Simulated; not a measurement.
**Convex hull of Li–Se**

Level of theory: DFT PBE, scalar-relativistic, plane waves, PAW. All cells share a 420 eV cutoff and Γ-centred k meshes spaced at most about 0.3 Å⁻¹ (about 0.25 or finer for metals, 2π included). No spin polarisation.

Energies over the elements count from the elements' standard structures at the same level, with no fitted energy shifts.

All energies are static (0 K, no zero-point motion). Weakly bound directions are ill-defined at this level, which has no dispersion term (LiSe4 C2, LiSe6 P6/mmm). Kohn–Sham gaps at this level usually fall short of measured ones. In Li3Se Pm-3m, LiSe P4/mmm, LiSe2 Fm-3m, LiSe3 R-3m, LiSe4 C2 and others an odd number of electrons in the primitive cell allows no gap without spin; a larger cell or a magnetic state could open one. The reference form of Se is held partly by dispersion forces, which this level lacks.

Database cells and invented structures were relaxed alike (other known phases may be missing); the table has the lowest at each composition. The lowest database cell of Li (-0.004) lies slightly below the reference, and the hull starts from that value.

```
 phase  lowest structure                                                         reached from  V (Å³/atom)  ΔE_f (eV/atom)  above hull (eV/atom)  gap on mesh (eV)
 Li3Se   Pm-3m (No. 221)                                         random cell without symmetry         15.1          -0.795                 0.159              0.00
 Li2Se   Fm-3m (No. 225)                                           a cell as deposited in COD         18.1          -1.271                 0.000              2.98
Li4Se3   P-43m (No. 215)                                                  Ge3As4 type (P-43m)         30.7          -0.603                 0.486              0.00
  LiSe  P4/mmm (No. 123)  ordered vacancies on the anion sites of rutile, changed on relaxing         17.8          -0.746                 0.208              0.00
Li2Se3   P-3m1 (No. 164)                                      A-type sesquioxide type (P-3m1)         21.8          -0.571                 0.192              0.00
 LiSe2   Fm-3m (No. 225)                                               a known structure type         19.8          -0.320                 0.316              0.00
 LiSe3    R-3m (No. 166)                                AlF3 type (R-3c), changed on relaxing         28.1          -0.254                 0.223              0.00
 LiSe4        C2 (No. 5)                             Li between sheets of the P type, stage 1         26.1          -0.259                 0.122              0.00
 LiSe6  P6/mmm (No. 191)                                                   LiC6 type (P6/mmm)         32.4           0.130                 0.402              0.00
```

On the hull of the phases computed: Li2Se.

LiSe4 in this cell would release 122 meV/atom by parting into 70.0 % Se + 30.0 % Li2Se (shares of atoms). Li3Se in this cell would release 159 meV/atom by parting into 25.0 % Li + 75.0 % Li2Se (shares of atoms). Li2Se3 in this cell would release 192 meV/atom by parting into 40.0 % Se + 60.0 % Li2Se (shares of atoms). Some structure types and database cells were kept out of the candidates from the start, so a known form may be missing.
